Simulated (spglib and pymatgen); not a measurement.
# SiOs in P2₁3

Space group P2₁3 (No. 198); a = b = c = 4.766 Å, α = β = γ = 90.00°

| atom | site | symmetry | x | y | z |
|---|---|---|---|---|---|
| Si | 4a | .3. | 0.8352 | 0.8352 | 0.8352 |
| Os | 4a | .3. | 0.1228 | 0.1228 | 0.1228 |

Task: Generate every atomic position in the conventional cell.

Result: 8 atoms, in fractional coordinates:

```json
[
 {"atom": "Si", "x": "0.1648", "y": "0.3352", "z": "0.6648"},
 {"atom": "Si", "x": "0.3352", "y": "0.6648", "z": "0.1648"},
 {"atom": "Si", "x": "0.6648", "y": "0.1648", "z": "0.3352"},
 {"atom": "Si", "x": "0.8352", "y": "0.8352", "z": "0.8352"},
 {"atom": "Os", "x": "0.1228", "y": "0.1228", "z": "0.1228"},
 {"atom": "Os", "x": "0.3772", "y": "0.8772", "z": "0.6228"},
 {"atom": "Os", "x": "0.6228", "y": "0.3772", "z": "0.8772"},
 {"atom": "Os", "x": "0.8772", "y": "0.6228", "z": "0.3772"}
]
```

Structure: Materials Project mp-2488, relaxed with DFT. (spglib and pymatgen; tolerance 0.01 Å.)
